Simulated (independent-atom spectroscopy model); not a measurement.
## X-ray reflectivity of Ni / SiC / CuO / Nb / Si

Simulated: specular X-ray reflectivity by Parratt recursion with Névot-Croce roughness and Henke factors; no beam divergence or background; θ is the grazing angle of incidence, not 2θ. Photon energy 8047.8 eV; layers from the top.

| layer | density (g/cm³) | thickness (nm) | roughness of its top (nm) |
| --- | --- | --- | --- |
| Ni | 8.02 | 46 | 0.24 |
| SiC | 2.89 | 37.7 | 0.3 |
| CuO | 5.89 | 1.77 | 0.59 |
| Nb | 8.4 | 10.6 | 0.59 |
| Si | 2.33 | substrate | 0.34 |

| θ (°) | log₁₀ R |
| --- | --- |
| 0.06 | 0.00 |
| 0.07 | 0.00 |
| 0.08 | 0.00 |
| 0.09 | 0.00 |
| 0.1 | 0.00 |
| 0.11 | -0.01 |
| 0.12 | -0.01 |
| 0.13 | -0.01 |
| 0.14 | -0.01 |
| 0.15 | -0.01 |
| 0.16 | -0.01 |
| 0.17 | -0.01 |
| 0.18 | -0.01 |
| 0.19 | -0.01 |
| 0.2 | -0.01 |
| 0.21 | -0.01 |
| 0.22 | -0.01 |
| 0.23 | -0.01 |
| 0.24 | -0.01 |
| 0.25 | -0.02 |
| 0.26 | -0.02 |
| 0.27 | -0.02 |
| 0.28 | -0.02 |
| 0.29 | -0.02 |
| 0.3 | -0.02 |
| 0.31 | -0.03 |
| 0.32 | -0.03 |
| 0.33 | -0.03 |
| 0.34 | -0.04 |
| 0.35 | -0.04 |
| 0.36 | -0.06 |
| 0.37 | -0.08 |
| 0.38 | -0.15 |
| 0.39 | -0.82 |
| 0.4 | -0.28 |
| 0.41 | -0.58 |
| 0.42 | -0.84 |
| 0.43 | -0.72 |
| 0.44 | -1.42 |
| 0.45 | -0.52 |
| 0.46 | -0.59 |
| 0.47 | -1.58 |
| 0.48 | -1.20 |
| 0.49 | -0.90 |
| 0.5 | -1.22 |
| 0.51 | -1.34 |
| 0.52 | -1.18 |
| 0.53 | -1.50 |
| 0.54 | -2.37 |
| 0.55 | -1.75 |
| 0.56 | -1.55 |
| 0.57 | -1.40 |
| 0.58 | -1.25 |
| 0.59 | -1.38 |
| 0.6 | -2.12 |
| 0.61 | -2.38 |
| 0.62 | -1.60 |
| 0.63 | -1.66 |
| 0.64 | -2.31 |
| 0.65 | -1.79 |

The reflectivity stays below one half from 0.41° on. Away from its ends the grid shows 8 minima deeper than 0.02 in log₁₀ R, and log₁₀ R is -1.8 at 0.65°.
